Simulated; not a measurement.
The 4H polytype of diamond (C in space group P6_3/mmc, No. 194; C on 4e, C on 4f) under volume change, r²SCAN in a plane-wave PAW code, shape and atoms relaxed at each volume.

```
V (Å³/atom)  E − E(relaxed) (meV/atom)     P (GPa)  gap on the k-mesh (eV)
-----------  -------------------------  ----------  ----------------------
5.138                             74.5       50.50                    5.05
5.308                             31.5       31.25                    4.97
5.477                       (withheld)  (withheld)              (withheld)
5.646                              0.0        0.00                    4.81
5.816                       (withheld)  (withheld)              (withheld)
5.985                             26.1      -23.60                    4.66
6.155                             56.2      -33.14                    4.59
```

**Question.** Some entries are withheld; supply them.

**Answer.** 
- 5.477, E − E(relaxed) (meV/atom): 7.5
- 5.477, P (GPa): 14.53
- 5.477, gap on the k-mesh (eV): 4.89
- 5.816, E − E(relaxed) (meV/atom): 6.8
- 5.816, P (GPa): -12.63
- 5.816, gap on the k-mesh (eV): 4.73

**Question.** What does a third-order Birch–Murnaghan fit give for V₀, B₀ and B′?

**Answer.** V₀ = 5.65 Å³/atom, B₀ = 451 GPa, B′ = 3.7.

**Question.** How does the gap respond to pressure near equilibrium?

**Answer.** dE_g/d ln V ≈ -2.6 eV, so dE_g/dP = −(dE_g/d ln V)/B₀ ≈ 5.7 meV/GPa (for the gap sampled on this mesh).

The workflow started from a Materials Project entry (that database holds measured and hypothetical structures alike). All carbon atoms are fourfold coordinated, as in cubic diamond, and only the stacking of the layers differs; graphite, in the same space group, is a different structure. The cell was relaxed with r²SCAN under the symmetry of its start; phonons on a q-mesh show no instability.

Potentials: the later of the program's two PAW sets.
